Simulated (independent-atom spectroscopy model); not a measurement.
LaI: neutron scattering length density

Material: LaI, density 6.799 g/cm³ (from a cell in the Crystallography Open Database). Computed from tabulated neutron scattering lengths and cross sections; absorption goes as the wavelength, and magnetic scattering is left out.

Wavelength 1.54 Å.

| Quantity | Value |
| --- | --- |
| Scattering length density | 2.08 × 10⁻⁶ Å⁻² |
| Critical q | 0.0102 Å⁻¹ |
| Absorption coefficient | 0.199 cm⁻¹ |
| Incoherent coefficient | 0.0222 cm⁻¹ |
| N × coherent cross section (no crystal structure) | 0.185 cm⁻¹ |
| 1/e length, absorption and incoherent | 45.1 mm |
| X-ray scattering length density at Cu Kα (rₑNΣf₁, Henke) | 47.1 × 10⁻⁶ Å⁻² |
